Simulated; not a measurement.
# PaAgGe in the BaPtSb-type structure

The computed numbers are results of PBEsol, scalar-relativistic (collinear spin) in a plane-wave PAW code at 420 eV, Γ-centred 8×8×8 mesh, 0.05 eV Gaussian smearing; PAW files: the program's generated set soft_2.

```
Pa Ag Ge
1.0
     4.34269    0.00000    0.00000
    -2.17135    3.76088    0.00000
     0.00000    0.00000    3.77025
Pa Ag Ge
1 1 1
Direct
  0.00000 0.00000 0.00000
  0.66667 0.33333 0.50000
  0.33333 0.66667 0.50000
```

The start was a prototype's sites filled with these elements, not a measured cell.

Magnetic state: non-magnetic, site spin moments none.

The cell is relaxed to zero pressure at this level.

The cell has space group P-6m2 (read at 0.01 Å). In it the stress is -0.04, -0.04, -0.13, 0.00, 0.00, 0.00 GPa, so the shape isn't fully relaxed, and the largest force component 0.000 eV/Å. Each change below starts from this cell, without further relaxation. Stress is in GPa, positive in compression, in the order xx, yy, zz, yz, xz, xy; energies are counted from the cell above and are free energies with the smearing's entropy, which match forces and stress in a metal.

What happens when atom 2 (Ag) is moved by 0.08 Å along x?

The energy changes by 36.1 meV per cell, and the force on it along the shift is -0.906 eV/Å (−F/u = 11.33 eV/Å²). Stress: 0.42, 0.23, 0.03, 0.00, 0.00, 1.19.
```tsv
atom	Fx (eV/Å)	Fy	Fz
Pa1	0.280	-0.012	0.000
Ag2	-0.906	-0.059	0.000
Ge3	0.626	0.071	0.000
```
In a harmonic crystal the energy would rise by −½F·u = ½ × 11.33 × 0.08² eV = 36.3 meV, which matches.

What stress follows from an engineering strain of -1 % in yy, atoms carried along?

0.77, 2.40, 0.84, 0.00, 0.00, 0.00 GPa; the energy changes by 4.5 meV per cell.
```tsv
atom	Fx (eV/Å)	Fy	Fz
Pa1	0.000	0.012	0.000
Ag2	0.000	0.063	0.000
Ge3	0.000	-0.075	0.000
```
The change of the stress over the strain gives a clamped-atom stiffness of about 244 GPa for this component, a secant value that lies under the elastic constant in tension and over it in compression, by several per cent for each per cent of strain.
In a harmonic crystal the energy would rise by V(½Cε² − σ₀ε), with σ₀ the stress of the unstrained cell, = 4.5 meV, which matches.

No spin–orbit coupling, a notable omission for heavy elements. The run wasn't fully tested for a lower electronic state. The starting moments died out; a magnetic state reached from other starts isn't excluded.

Cost: 3 timed runs behind this (inputs of 3 atoms) took 36 to 59 s of wall time each, on 4 threads of Arm Neoverse N1 (where recorded). Launch command of the longest: `dft run input.yaml --threads 4 --pin off --max-ram 4096MiB --backend cpu --events-out ev --progress --plain --runs-dir out`. Some hosts were shared, and the program was a development build.
